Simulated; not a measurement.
**AlO5 and its competing phases**

These are results of DFT PBE, scalar-relativistic, plane waves, PAW, not measurements. All cells share a 420 eV cutoff and Γ-centred k meshes spaced about 0.3 Å⁻¹ or finer (0.25 for metals, 2π included). Spin is collinear in cells that carry moments; the others ran without spin or lost their moments.

Formation energies are uncorrected and refer to the elements' standard structures at the same level (O₂ as a molecule).

All energies are static (0 K, no zero-point motion). No dispersion correction is applied, so the spacing and binding between layers, chains or molecules are poorly described (AlO5 Pmmn). Another magnetic order may lie lower.

The competitors are the elements and 5 reference phases of this chemical system (from databases or known types: Al11O18, Al2O, Al2O3, Al2O5, AlO2), relaxed at the same level; some compounds that the part of the Crystallography Open Database at hand lists (AlO) aren't among them, so the margin is a lower bound.

The candidate was reached from: a cell proposed by chemical analogy.

Space group Pmmn:1 (No. 59). a = 3.052 Å, b = 3.682 Å, c = 18.091 Å, α = 90.00°, β = 90.00°, γ = 90.00°
```tsv
atom	site	symmetry	x	y	z
Al	2b	mm2	0.5000	0.0000	0.9539
O	2a	mm2	0.5000	0.5000	0.9757
O	2b	mm2	0.0000	0.5000	0.3555
O	2b	mm2	0.0000	0.5000	0.4228
O	2a	mm2	0.0000	0.0000	0.8890
O	2a	mm2	0.0000	0.0000	0.8146
```

**Question.** Is it stable, and against what?

**Answer.** Not stable. Its formation energy is -0.990 eV/atom. The lowest competing mixture at this composition is this:

| phase | space group | source | share of atoms | ΔE_f (eV/atom) |
| --- | --- | --- | --- | --- |
| O₂ gas | - | element | 0.5833 | 0.000 |
| Al2O3 | R-3c (No. 167) | COD | 0.4167 | -2.978 |

The mixture lies at -1.241 eV/atom, and the candidate lies at least 0.25 eV/atom above it. The candidate matches no cell in the subsets of the Crystallography Open Database and the Materials Project at hand. Such a cell could exist only far from equilibrium. It holds O–O pairs (shortest 1.22 Å, as in O₂). It carries parallel moments up to 0.4 μB.
